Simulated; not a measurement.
BaHfO3 (cubic perovskite, Pm-3m), PBEsol (plane waves, PAW): ε∞ = 4.76, cell volume 71.86 Å³. Infrared-active transverse modes:

```
ω_TO (cm⁻¹)  oscillator strength S_xx (e²/amu)
-----------  ---------------------------------
98.6                                    0.2904
183.2                                    1.044
523.7                                   0.7391
```

Task: Compute the static dielectric constant.

Result: Each mode adds (4.921e7/V) S/ω²: 20.45, 21.30, 1.85. So ε0 = 48.4.

The PBEsol relaxation kept the symmetry of its start. No spin polarisation was allowed. Scalar-relativistic: spin–orbit coupling is off unless named, which matters more the heavier the elements.

Potentials: the later of the program's two PAW sets. The files were generated under PBE; for other functionals the program regenerates the frozen cores, and for LDA and PBEsol the local potential too.
